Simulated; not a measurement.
Ti₃AlC:
```
CELL_PARAMETERS angstrom
      4.17865     0.00000     0.00000
      0.00000     4.17865     0.00000
      0.00000     0.00000     4.17865
ATOMIC_POSITIONS crystal
  Ti 0.50000 0.50000 0.00000
  Ti 0.00000 0.50000 0.50000
  Ti 0.50000 0.00000 0.50000
  Al 0.00000 0.00000 0.00000
  C  0.50000 0.50000 0.50000
```

Relaxed with PBE. Special points in fractions of this cell's reciprocal vectors: Γ (0.000, 0.000, 0.000); X (0.000, 0.500, 0.000); M (0.500, 0.500, 0.000); R (0.500, 0.500, 0.500).

Q: List the band energies nearest the Fermi level at these points for PBE (plane waves, PAW).

A: In eV from the Fermi level; about four levels below and three above (degenerate sets whole), none deeper than 8.9 eV; points with the same levels are listed once.

| k | below | above |
|---|---|---|
| Γ | -1.79 -1.79 -1.50 -1.50 -1.50 | 1.35 1.35 1.35 |
| X | -1.52 -1.52 -1.03 -0.57 | 0.65 0.67 1.46 1.46 |
| M | -3.24 -2.30 -2.30 -1.59 | 0.12 0.12 0.44 0.44 |
| R | -5.15 -1.53 -1.53 -1.53 | 0.07 0.07 0.07 |

Space group Pm-3m (anti-perovskite). The first step of the workflow began from a Materials Project structure, measured or hypothetical; the Crystallography Open Database copy checked does not list it. Its standing as an ambient phase is unchecked. Symmetry was held in the PBE relaxation; of distortions, only those at the zone centre were tested. The run is not spin-polarised.

Potentials: the later of the program's two PAW sets.
